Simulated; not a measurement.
This is a known allotrope of Hf, reached from a generated start. Known forms of Hf include space group No. 194.

One starting cell of Hf (a generated cell, Hf placed in the AFLOW prototype A_hR1_166_a (A_i)) was relaxed twice with the program (plane waves, PAW, scalar-relativistic): with r2SCAN at 500 eV and with PBE at 420 eV. The r2SCAN result:

```
CELL_PARAMETERS angstrom
     -1.76937     1.76937     1.76937
      1.76937    -1.76937     1.76937
      1.76937     1.76937    -1.76937
ATOMIC_POSITIONS crystal
  Hf 0.00000 0.00000 0.00000
```

| quantity | r2SCAN | PBE |
|---|---|---|
| space group | Im-3m | Im-3m |
| volume (Å³/atom) | 22.16 | ___ |
| a (Å) | 3.539 | ___ |
| gap (eV, no spin-orbit coupling) | 0.00 | ___ |

Task: What does PBE give for the same quantities?

Result: 
- volume (Å³/atom), PBE: 22.29
- a (Å), PBE: 3.546
- gap (eV, no spin-orbit coupling), PBE: 0.00

Both levels end in the same structure; PBE's volume is 0.6 % larger. Neither column is exact.

No spin polarisation in the result.

The run could not lose the symmetry of its start.

The program is a first-principles code.
